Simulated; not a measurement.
LiAu4Se4Cl4O12: field gradients at two levels of theory

Cell: a Materials Project structure (computed, not necessarily an observed phase), atoms as given.

```cif
data_structure
_symmetry_space_group_name_H-M 'P 1'
_symmetry_Int_Tables_number 1
_cell_length_a 4.5315
_cell_length_b 10.2130
_cell_length_c 11.1280
_cell_angle_alpha 86.218
_cell_angle_beta 87.901
_cell_angle_gamma 86.227
_cell_volume 512.50
loop_
_atom_site_label
_atom_site_type_symbol
_atom_site_fract_x
_atom_site_fract_y
_atom_site_fract_z
_atom_site_occupancy
Li1 Li 0.19474 0.62205 0.66953 1
Se2 Se 0.72021 0.12115 0.75469 1
Se3 Se 0.21045 0.29750 0.09136 1
Se4 Se 0.81864 0.73491 0.90850 1
Se5 Se 0.29763 0.86856 0.25964 1
Au6 Au 0.97950 0.41354 0.81655 1
Au7 Au 0.02310 0.00750 0.01065 1
Au8 Au 0.00233 0.59655 0.17841 1
Au9 Au 0.01024 0.98657 0.51373 1
Cl10 Cl 0.31750 0.52409 0.32887 1
Cl11 Cl 0.68873 0.50053 0.64822 1
Cl12 Cl 0.34970 0.80562 0.54700 1
Cl13 Cl 0.68583 0.16698 0.47985 1
O14 O 0.67425 0.04516 0.89956 1
O15 O 0.70868 0.65948 0.04545 1
O16 O 0.02137 0.21235 0.76816 1
O17 O 0.11216 0.82804 0.94382 1
O18 O 0.06356 0.61984 0.84102 1
O19 O 0.93192 0.18713 0.07658 1
O20 O 0.30393 0.35237 0.94643 1
O21 O 0.98314 0.78617 0.22886 1
O22 O 0.91005 0.98113 0.69304 1
O23 O 0.92738 0.41271 0.13574 1
O24 O 0.36340 0.96113 0.12557 1
O25 O 0.10436 0.99646 0.33281 1
```

Atom numbers follow the list; atoms alike are taken as one site, whose name carries the number of the first.

First run. All values are calculated (DFT, PBE, plane waves and PAW, scalar-relativistic, 420 eV cutoff, Γ-centred 7×3×3 k-points, Fermi–Dirac smearing 0.05 eV), not measured.

| site | atom | V_zz (10²¹ V/m²) | η |
| --- | --- | --- | --- |
| Se2 | 2 | -30.7 | 0.10 |
| Se3 | 3 | -29.8 | 0.07 |
| Se4 | 4 | -30.6 | 0.06 |
| Se5 | 5 | -30.1 | 0.14 |
| Au6 | 6 | 7.53 | 0.95 |
| Au7 | 7 | -7.04 | 0.80 |
| Au8 | 8 | -7.45 | 0.66 |
| Au9 | 9 | -12.14 | 0.33 |
| Cl11 | 11 | 19.75 | 0.26 |
| Cl13 | 13 | 30.8 | 0.07 |
| O18 | 18 | 14.42 | 0.72 |
| O19 | 19 | -15.26 | 0.95 |
| O24 | 24 | 14.35 | 0.88 |
| O25 | 25 | 14.60 | 0.91 |

Second run. The same atoms and settings, except that the functional is r2SCAN, the cutoff is 500 eV and the mesh is 7×4×3.

(1) What does the second run give?

Answers

(1) 

| site | atom | V_zz | η | change of V_zz |
| --- | --- | --- | --- | --- |
| Se2 | 2 | -32.8 | 0.10 | -2.10 |
| Se3 | 3 | -31.7 | 0.05 | -1.90 |
| Se4 | 4 | -32.5 | 0.05 | -1.93 |
| Se5 | 5 | -32.2 | 0.13 | -2.12 |
| Au6 | 6 | 12.62 | 0.64 | +5.09 |
| Au7 | 7 | 4.04 | 0.79 | – |
| Au8 | 8 | -3.59 | 0.74 | +3.86 |
| Au9 | 9 | -7.25 | 0.42 | +4.89 |
| Cl11 | 11 | 18.84 | 0.28 | -0.91 |
| Cl13 | 13 | 30.4 | 0.04 | -0.43 |
| O18 | 18 | 15.04 | 0.70 | +0.62 |
| O19 | 19 | -15.75 | 0.95 | -0.49 |
| O24 | 24 | 15.01 | 0.87 | +0.66 |
| O25 | 25 | 15.18 | 0.92 | +0.58 |

The largest change of V_zz along a kept axis is on Au6, from 7.53 to 12.62. In per cent, |V_zz| changes by +6 to +7 on Se, -52 to +68 on Au, -5 to -1 on Cl, +3 to +5 on O (all sites that start above 2, bar those whose gradient vanishes or changes sign or whose main axis turns by over 40°). Where |V_zz| stays above 0.1 and the axes keep their order, η moves most on Au6, from 0.95 to 0.64. On Au7 the largest principal value lies along another axis in the second run, so the two V_zz can't be compared directly. The table leaves out 11 of the 25 sites, with |V_zz| up to 30.58; their tensors move by 0.82 at most along any direction. The statements above cover all sites.

Spin–orbit coupling is left out, which by the program's warning shifts gradients at and beside heavy atoms such as Au by some per cent, and by up to a factor of two.
For the first run: The largest force is 0.4 eV/Å, so the atoms aren't at the calculated equilibrium and relaxing them would move these values. With these PAW files V_zz is typically within 2 to 3 % of all-electron values, but misses above 10 % occur on Li.
For the second run: At this cell the principal stresses reach 5 GPa in size with r2SCAN, which can matter for small gradients. The largest force is 1.1 eV/Å, so the atoms aren't at the calculated equilibrium and relaxing them would move these values. With these PAW files V_zz is typically within 2 to 3 % of all-electron values, but misses above 10 % occur on Au, Li.

Timing: of two timed runs behind this (inputs of 25 atoms), the shorter needed 12 min of wall time and the longer 26 min, on 2 threads of Intel Xeon at 2.5 GHz (Skylake/Cascade Lake). Launch command: `dft run input.yaml --threads 2 --pin off --max-ram 5120MiB --backend cpu --events-out ev --progress --plain --runs-dir out`. The hosts were shared with other jobs. The program was a development build.
